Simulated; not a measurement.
In DFT-r²SCAN with PAW potentials, TaCu3Te4 in the cubic phase (P-43m; Ta on 1a, Cu on 3d, Te on 4e) relaxes to a = 5.961 Å. Ta has 4 nearest neighbours from 2.65 Å (tetrahedral); Cu has 4 nearest neighbours from 2.60 Å (tetrahedral). Its formation energy from the elements is -0.33 eV/atom, with no fitted shifts.

The Kohn–Sham gap is 1.32 eV (indirect). The valence maximum lies at R and the conduction minimum at X (3 equivalent valleys).

The first step of the workflow began from a Materials Project structure, measured or hypothetical; the Crystallography Open Database copy checked does not list it. Whether it is the stable phase at ambient conditions was not checked. Symmetry was held in the r²SCAN relaxation; whether a distortion lowers the energy is not shown. No spin polarisation was allowed. The references are the lowest solids computed at this level, not always the standard phases. Spin–orbit coupling is left out wherever it is not named.

Potentials: the later of the program's two PAW sets.
